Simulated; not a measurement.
Input:

Input:
```yaml
crystal:
  lattice:
    - [0.0, 2.72156711, 2.72156711]
    - [2.72156711, 0.0, 2.72156711]
    - [2.72156711, 2.72156711, 0.0]
  atoms:
    - { symbol: S, position: [0.25, 0.25, 0.25] }
    - { symbol: Zn, position: [0.0, 0.0, 0.0] }
kpoints:
  mp_grid: { grid: [9, 9, 9] }
basis: { xc_grid: 2 }
hamiltonian:
  xc: pbe
  pseudopotentials: { kind: paw }
scf:
  occupations: { method: gaussian, width: 0.01 }
relax:
  f_tol: 0.01
  max_steps: 60
  cell: { stress_tol: 0.008 }
output: { eigenvalues: true }
```

Output (shortened):

```
Pseudopotential: S, paw, valence charge 6
Pseudopotential: Zn, paw, valence charge 12
Functional definition: PBE
Crystal: 2 atoms, lattice volume = 40.317 Å³
Basis set: ecut = 420 eV, 749 PW (Γ), exchange–correlation on 54×54×54 points (8 copies of the dense FFT grid, shifted against one another)
Bands: 13, of which v1, the nominal top of the filled ones, is band 9 counted from 1 (8 counted from 0)
Symmetry: 24 space group operations
Space group: F-43m (ITA 216), of the structure as read, at distance tolerance 3.4e-5 Å
k-points: 35 of 729 (time reversal used)
SCF iter   1: F=—  HF=-4222.734040 eV  |F-HF|=—  |Δ(HF+E_count)|=         —  Δρ=6.06e-4  dr2=2.04e-4  ethr=1.77e-3  ⟨swp⟩=5.8  Hψ=2791  notcnv=0
preconditioner: auto → none
SCF iter   2: F=—  HF=-4222.734324 eV  |F-HF|=—  |Δ(HF+E_count)|=   2.84e-4  Δρ=5.02e-4  dr2=4.64e-5  ethr=1.13e-6  ⟨swp⟩=2.3  Hψ=1242  notcnv=0
SCF iter   3: F=—  HF=-4222.734357 eV  |F-HF|=—  |Δ(HF+E_count)|=   3.34e-5  Δρ=1.66e-4  dr2=7.57e-6  ethr=2.58e-7  ⟨swp⟩=2.0  Hψ=742  notcnv=0
SCF iter   4: F=—  HF=-4222.734363 eV  |F-HF|=—  |Δ(HF+E_count)|=   5.98e-6  Δρ=7.25e-5  dr2=9.58e-7  ethr=4.21e-8  ⟨swp⟩=2.0  Hψ=735  notcnv=0
SCF iter   5: F=—  HF=-4222.734367 eV  |F-HF|=—  |Δ(HF+E_count)|=   3.68e-6  Δρ=3.15e-5  dr2=2.81e-7  ethr=5.32e-9  ⟨swp⟩=2.0  Hψ=770  notcnv=0
SCF iter   6: F=-4222.734367 eV  HF=-4222.734367 eV  |F-HF|=8.01e-9  |Δ(HF+E_count)|=   4.35e-7  Δρ=3.45e-6  dr2=2.20e-9  ethr=5.56e-10  ⟨swp⟩=5.2  Hψ=2206  notcnv=0
SCF 1 converged in 6 iterations: F = -4222.734367 eV  dr2 = 2.20e-9
relax step   1: F+E_penalty+E_count = -4222.73436706 eV  Δ(F+E_penalty+E_count) = +0.000e0 eV  max|allowed force component| = 1.850e-16 eV/Å  Δτ_max = 0.0000 Å  P = +0.018 GPa  Ω = 40.317 Å³  (6 SCF iters, dr2 threshold 1.00e-7 eV, accepted)
Crystal: 2 atoms, lattice volume = 40.323 Å³
iter 1 solved again at ethr=1.25e-10 eV; its pass at ethr=3.10e-3 eV (dr2=2.25e-8 eV) is discarded
SCF iter   1: F=—  HF=-4222.734354 eV  |F-HF|=—  |Δ(HF+E_count)|=         —  Δρ=6.65e-6  dr2=1.97e-8  ethr=1.25e-10  ⟨swp⟩=2.0  Hψ=3109  notcnv=0
preconditioner: auto → none
SCF iter   2: F=—  HF=-4222.734365 eV  |F-HF|=—  |Δ(HF+E_count)|=   1.14e-5  Δρ=2.99e-6  dr2=2.86e-9  ethr=1.09e-10  ⟨swp⟩=2.0  Hψ=770  notcnv=0
SCF iter   3: F=—  HF=-4222.734365 eV  |F-HF|=—  |Δ(HF+E_count)|=   4.56e-9  Δρ=1.97e-6  dr2=1.02e-9  ethr=4.27e-12  ⟨swp⟩=4.3  Hψ=1560  notcnv=0
SCF iter   4: F=-4222.734365 eV  HF=-4222.734365 eV  |F-HF|=1.51e-10  |Δ(HF+E_count)|=  5.35e-10  Δρ=6.22e-7  dr2=9.89e-11  ethr=4.27e-12  ⟨swp⟩=4.1  Hψ=1542  notcnv=0
SCF 2 converged in 4 iterations: F = -4222.734365 eV  dr2 = 9.89e-11
relax step   2: F+E_penalty+E_count = -4222.73436521 eV  Δ(F+E_penalty+E_count) = +1.843e-6 eV  max|allowed force component| = 9.483e-17 eV/Å  Δτ_max = 0.0000 Å  P = +0.008 GPa  Ω = 40.323 Å³  energy of the carried Pulay correction = -2.303e-6 eV  (4 SCF …
Crystal: 2 atoms, lattice volume = 40.323 Å³
iter 1 solved again at ethr=1.86e-7 eV; its pass at ethr=3.10e-3 eV (dr2=3.35e-5 eV) is discarded
SCF iter   1: F=—  HF=-4222.734353 eV  |F-HF|=—  |Δ(HF+E_count)|=         —  Δρ=9.10e-7  dr2=1.47e-10  ethr=1.86e-7  ⟨swp⟩=3.0  Hψ=4008  notcnv=0
preconditioner: auto → none
SCF iter   2: F=—  HF=-4222.734365 eV  |F-HF|=—  |Δ(HF+E_count)|=   1.17e-5  Δρ=5.20e-7  dr2=6.47e-11  ethr=8.18e-13 (applied; sched 1.00e-12)  ⟨swp⟩=3.3  Hψ=1109  notcnv=0
SCF iter   3: F=—  HF=-4222.734365 eV  |F-HF|=—  |Δ(HF+E_count)|=  1.82e-12  Δρ=3.16e-7  dr2=1.32e-11  ethr=3.59e-13 (applied; sched 1.00e-12)  ⟨swp⟩=2.1  Hψ=702  notcnv=0
SCF iter   4: F=—  HF=-4222.734365 eV  |F-HF|=—  |Δ(HF+E_count)|=  1.36e-11  Δρ=1.44e-7  dr2=3.66e-12  ethr=7.33e-14 (applied; sched 1.00e-12)  ⟨swp⟩=2.0  Hψ=720  notcnv=0
SCF iter   5: F=-4222.734365 eV  HF=-4222.734365 eV  |F-HF|=0.00e0  |Δ(HF+E_count)|=  2.73e-12  Δρ=4.97e-8  dr2=4.83e-13  ethr=1.00e-12  ⟨swp⟩=3.1  Hψ=1935  notcnv=0
SCF 3 converged in 5 iterations: F = -4222.734365 eV  dr2 = 4.83e-13
relax step   3: F+E_penalty+E_count = -4222.73436521 eV  Δ(F+E_penalty+E_count) = -1.473e-10 eV  max|allowed force component| = 1.041e-16 eV/Å  Δτ_max = 0.0000 Å  P = +0.008 GPa  Ω = 40.323 Å³  stress off target by 7.63e-3 GPa  SCF on the basis re-selected at …
basis re-selected at this cell: Δ(F+E_penalty+E_count) = -1.473e-10 eV, ΔP = +0.000 GPa vs the last step
the relaxation is at rest under the 24 symmetry operations that the run kept from its start: a minimum is not shown …
SCF converged after 5 iterations
Stability not checked: this state was not tested for a lower state beside it, because too few of the mixer's solves of this state at the end of the SCF gave a …
Free energy (F): -4222.734365 eV
Harris-Foulkes:  -4222.734365 eV  (|F-HF|=0.00e0)
Internal energy: -4222.734365 eV  (E = F + TS)
E sigma→0 (E₀):  -4222.734365 eV
Fermi energy:    6.514480 eV
--- Per-component energies (eV) ---
  E_band       = 1.359151
  E_kinetic    = 237.798474
  E_local      = -2055.110892  (includes V_loc(G=0)·N_el)
  E_nonlocal   = 642.907086
  E_hartree    = 858.843167
  E_xc         = -234.111706
  E_vxc        = -139.165451  (∫ρ·V_xc dr)
  E_paw        = -2428.752141  (= ΣΔE_a)
  E_vpaw       = -402.756071  (= ΣTr[D̂ρ^β])
  E_aug_tail   = -0.000347  (compensation charges beyond the density's cutoff)
  E_ewald      = -1244.308006
  E_smearing   =  0.000000  (= −TS)
  E_closure    = 0.000000  (closes the sum)
  Σ components = -4222.734365   (vs F -4222.734365, Δ=0.00e0)
  [band-id]    e_kinetic+e_local+e_nonlocal+2·e_hartree+e_vxc+e_vpaw+e_augmentation_tail = 1.359133   (vs E_band 1.359151, Δ=-1.80e-5)
--- Forces (eV/Å), atoms counted from 1 ---
  atom   1  S      0.00000000     0.00000000     0.00000000
  atom   2  Zn     0.00000000     0.00000000     0.00000000
  max |Σ_I F_I| component: 3.70e-17 eV/Å
--- Stress (GPa, compression-positive) ---
        0.007634       0.000000       0.000000
        0.000000       0.007634       0.000000
        0.000000       0.000000       0.007634
  P = ⅓ Tr σ = 0.0076 GPa (0.076 kbar)
--- Band table (eV; the first three rows and the last of 35) ---
  k-point 0: bands = ["-7.4864", "-0.7450", "-0.7450", "-0.7450", "-0.2705", "-0.2705", "5.5068", "5.5068", "5.5068", "7.5221", "11.8914", "11.8914", "11.8914"]
  k-point 1: bands = ["-7.3970", "-0.7433", "-0.7290", "-0.7290", "-0.2719", "-0.2719", "4.5855", "5.3928", "5.3928", "8.2303", "11.7874", "12.0908", "12.0908"]
  k-point 2: bands = ["-7.1561", "-0.7116", "-0.6912", "-0.6912", "-0.2708", "-0.2708", "3.0950", "5.1280", "5.1280", "8.8671", "12.1414", "12.4446", "12.4446"]
  k-point 34: bands = ["-6.3174", "-0.6146", "-0.4956", "-0.3394", "-0.2817", "0.0628", "1.0538", "2.7105", "3.2188", "11.0726", "11.3303", "12.9721", "14.4699"]
--- Relaxed structure (2 steps of the walk, 2 accepted, 1 SCFs on fresh bases) ---
  F+E_penalty+E_count = -4222.73436521 eV   max|allowed force component| = 1.041e-16 eV/Å   (the final SCF, on the basis selected at the relaxed cell)
  cell:  # Å, volume = 40.3227 Å³
    - [0.0, 2.721698193074674, 2.721698193074674]
    - [2.721698193074674, 0.0, 2.721698193074674]
    - [2.721698193074674, 2.721698193074674, 0.0]
  atoms:
    - { symbol: S, position: [0.24999999999999997, 0.24999999999999997, 0.24999999999999997] }
    - { symbol: Zn, position: [0.0, 0.0, 0.0] }
```

Cost: very roughly 7 core-seconds on shared cores.

Symmetry was held in the PBE relaxation.

Potentials: the later of the program's two PAW sets.

The program is a plane-wave DFT code.
